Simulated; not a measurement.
CaO (CsCl type, Pm-3m) at seven volumes, plane-wave PAW PBEsol, scaled uniformly. One row is withheld.

```tsv
V (Å³/atom)	P (GPa)	gap on the k-mesh (eV)
10.961	13.72	2.62
11.322	8.39	2.65
11.684	3.85	2.67
12.045	0.00	2.69
12.407	?	?
12.768	-6.08	2.72
13.129	-8.46	2.73
```

Q: Fit the shown pressures and predict the withheld one.

A: P = (3/2)B₀(x^(7/2) − x^(5/2))[1 + (3/4)(B′ − 4)(x − 1)] with x = (V₀/V)^(2/3). Least squares on the six rows gives V₀ = 12.045 Å³/atom, B₀ = 118 GPa, B′ = 4.36. At V = 12.407, x = 0.9805 and P = -3.28 GPa. The run itself gave -3.28 GPa.

Q: Do the same for the gap.

A: A parabola in y = ln(V/V₀) gives E_g = 2.69 + (0.6)y + (-2)y² eV; at y = 0.0296 that is 2.71 eV. The run gave 2.71 eV.

This is a known high-pressure phase of the composition, relaxed here at zero pressure and then scaled, all without temperature. Symmetry was held in the PBEsol relaxation. At this level the phase is dynamically unstable at its zero-pressure volume (imaginary phonons).

Potentials: the earlier of the program's two PAW sets. The files were generated under PBE; for other functionals the program regenerates the frozen cores, and for LDA and PBEsol the local potential too.
